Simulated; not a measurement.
According to plane-wave PAW LDA, CdSe in the rock salt structure (Fm-3m) relaxes to a = 5.564 Å. Cd has 6 nearest neighbours from 2.78 Å (octahedral); Se has 6 nearest neighbours from 2.78 Å (octahedral). Its formation energy from the elements is -0.46 eV/atom, with no fitted shifts.

Electronic character: metallic (no gap).

An equation-of-state fit gives a bulk modulus of 78.4 GPa. The relaxed-ion elastic constants in GPa are C11 = 138, C12 = 48.7, C44 = 28.0. The elastic constants imply a Debye temperature near 256 K. The highest mode at Γ lies at 108 cm⁻¹.

This is a known high-pressure phase of the composition, computed here at zero pressure and temperature. The LDA relaxation kept the symmetry of its start; whether a distortion lowers the energy is not shown. As this level gives no gap, shear constants depend on the k-mesh and smearing (Fermi–Dirac, 0.1 eV here). As this level gives no gap, phonon frequencies hold no LO–TO term and depend on the k-mesh and smearing (Fermi–Dirac, 0.1 eV here). The references are the lowest solids computed at this level, not always the standard phases. Spin–orbit coupling is left out wherever it is not named.

Potentials: the later of the program's two PAW sets.
